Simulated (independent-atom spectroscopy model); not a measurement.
Ion backscattering of Mg₂V₂CuO₈

Material: Mg₂V₂CuO₈, density 3.801 g/cm³ (from a DFT-relaxed cell). Calculated for a thin film: kinematic factor at the mean atomic weight, Rutherford cross section in the laboratory frame with L'Ecuyer screening, area = atoms × cross section. Energy loss, isotope splitting and nuclear resonances are left out, resolution is ideal, and atoms about as light as the ion give no peak.

Conditions: 2 MeV ⁷Li ions, scattering angle 165°.

```csv
energy (keV),assignment,relative intensity,kinematic factor,cross section (b/sr)
314,O,33.3,0.1570,0.127
622,Mg,23.9,0.3108,0.366
1160,V,100.0,0.5798,1.53
1293,Cu,80.4,0.6467,2.46
```
